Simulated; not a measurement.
A starting guess for Ru:

```
CELL_PARAMETERS angstrom
      2.70000     0.00000     0.00000
     -1.35000     2.33827     0.00000
      0.00000     0.00000     8.81816
ATOMIC_POSITIONS crystal
  Ru 0.00000 0.00000 0.00000
  Ru 0.66667 0.33333 0.25000
  Ru 0.00000 0.00000 0.50000
  Ru 0.33333 0.66667 0.75000
```

Task: What pressure does DFT-r²SCAN with PAW potentials find here?

Result: -8.1 GPa.

Task: Cell and atoms are relaxed under the start's symmetry. What changes?

Result: The volume shrinks by 2.5 % and the energy changes by -13 meV/atom; space group P6_3/mmc. Structure at the end of this first relaxation, on a coarse k-mesh:
```
CELL_PARAMETERS angstrom
      2.69214     0.00000     0.00000
     -1.34607     2.33146     0.00000
      0.00000     0.00000     8.64388
ATOMIC_POSITIONS crystal
  Ru 0.00000 0.00000 0.00000
  Ru 0.66667 0.33333 0.25000
  Ru 0.00000 0.00000 0.50000
  Ru 0.33333 0.66667 0.75000
```

The start of the workflow was typed in or built on a structure type. Its sites differ from those of the usual phase in this space group: another stacking or structure type. The r²SCAN relaxation kept the symmetry of its start; its stability against distortions is not shown here. No spin polarisation was allowed.

Potentials: the earlier of the program's two PAW sets. The files were generated under PBE; for other functionals the program regenerates the frozen cores, and for LDA and PBEsol the local potential too.
